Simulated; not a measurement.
SiO$_{2}$:
Space group R32, hexagonal axes (No. 155); a = 7.9960 Å, b = 7.9960 Å, c = 7.8635 Å, α = 90.00°, β = 90.00°, γ = 120.00°

```tsv
atom	site	symmetry	x	y	z
Si	9e	.2	0.7852	0.7852	0.5000
O	9e	.2	0.1910	0.1910	0.5000
O	9d	.2	0.0000	0.3336	0.0000
```
(The calculation used a cell of 9 atoms; values per cell refer to that cell.)

Relaxed at zero pressure with DFT-PBEsol with PAW potentials.

**Question.** The volume is lowered by 3 % and shape and atoms relax at that volume. What pressure results, and how do the axes share the change?

**Answer.** 1.6 GPa; a -1.6 %, b -1.6 %, c 0.1 %; the energy rises by 2 meV/atom.

**Question.** The gap sampled on the k-mesh is 5.65 eV before. And after?

**Answer.** 5.65 eV.

**Question.** Give the new structure.

**Answer.** 
Space group R32, hexagonal axes (No. 155); a = b = 7.8699 Å, c = 7.8739 Å, α = β = 90.00°, γ = 120.00°

```
atom  site  symmetry       x       y       z
----  ----  --------  ------  ------  ------
Si      9e        .2  0.7830  0.7830  0.5000
O       9e        .2  0.1946  0.1946  0.5000
O       9d        .2  0.0000  0.3283  0.0000
```

The phase is kept; no other phase was compared at this pressure.

The first step of the workflow began from a Materials Project structure, measured or hypothetical; the Crystallography Open Database copy checked does not list it. It is not the phase usual at ambient conditions (α-quartz, space group No. 152 or 154). Symmetry was held in the PBEsol relaxation; whether a distortion lowers the energy is not shown.

Potentials: the earlier of the program's two PAW sets. The files were generated under PBE; for other functionals the program regenerates the frozen cores, and for LDA and PBEsol the local potential too.
